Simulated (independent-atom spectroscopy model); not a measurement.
## X-ray reflectivity of WS₂ / WO₃ / IrO₂ / Ir / MgO

Simulated: specular X-ray reflectivity by Parratt recursion with Névot-Croce roughness and Henke factors; no beam divergence or background; θ is the grazing angle of incidence, not 2θ. Photon energy 8047.8 eV; layers from the top.

```
layer  density (g/cm³)  thickness (nm)  roughness of its top (nm)
  WS₂             6.85            23.4                       0.66
  WO₃             6.98            17.5                       0.41
 IrO₂            11.49            14.3                       0.79
   Ir            19.92             3.1                       0.37
  MgO             3.58       substrate                       0.19
```

| θ (°) | log₁₀ R |
| --- | --- |
| 0.07 | -0.01 |
| 0.09 | -0.02 |
| 0.11 | -0.02 |
| 0.13 | -0.02 |
| 0.15 | -0.03 |
| 0.17 | -0.03 |
| 0.19 | -0.04 |
| 0.21 | -0.05 |
| 0.23 | -0.05 |
| 0.25 | -0.06 |
| 0.27 | -0.08 |
| 0.29 | -0.09 |
| 0.31 | -0.12 |
| 0.33 | -0.19 |
| 0.35 | -0.46 |
| 0.37 | -0.50 |
| 0.39 | -1.70 |
| 0.41 | -0.62 |
| 0.43 | -0.98 |
| 0.45 | -1.29 |
| 0.47 | -0.93 |
| 0.49 | -2.08 |
| 0.51 | -1.42 |
| 0.53 | -2.84 |
| 0.55 | -1.12 |
| 0.57 | -1.15 |
| 0.59 | -1.93 |
| 0.61 | -1.34 |
| 0.63 | -1.39 |
| 0.65 | -2.58 |
| 0.67 | -1.69 |
| 0.69 | -1.64 |
| 0.71 | -2.29 |
| 0.73 | -1.63 |
| 0.75 | -1.47 |
| 0.77 | -1.85 |
| 0.79 | -1.92 |
| 0.81 | -1.62 |
| 0.83 | -1.82 |
| 0.85 | -2.44 |
| 0.87 | -2.04 |
| 0.89 | -1.99 |
| 0.91 | -2.51 |
| 0.93 | -2.29 |
| 0.95 | -1.97 |
| 0.97 | -2.16 |
| 0.99 | -2.47 |
| 1.01 | -2.15 |
| 1.03 | -2.11 |
| 1.05 | -2.50 |
| 1.07 | -2.70 |
| 1.09 | -2.41 |
| 1.11 | -2.57 |
| 1.13 | -3.18 |
| 1.15 | -2.79 |
| 1.17 | -2.61 |
| 1.19 | -2.93 |
| 1.21 | -3.09 |
| 1.23 | -2.72 |
| 1.25 | -2.76 |

The reflectivity stays below one half from 0.35° on. Away from its ends the grid shows 14 minima deeper than 0.02 in log₁₀ R, and log₁₀ R is -2.8 at 1.25°. Above the critical angle this step would barely resolve the fastest fringes.
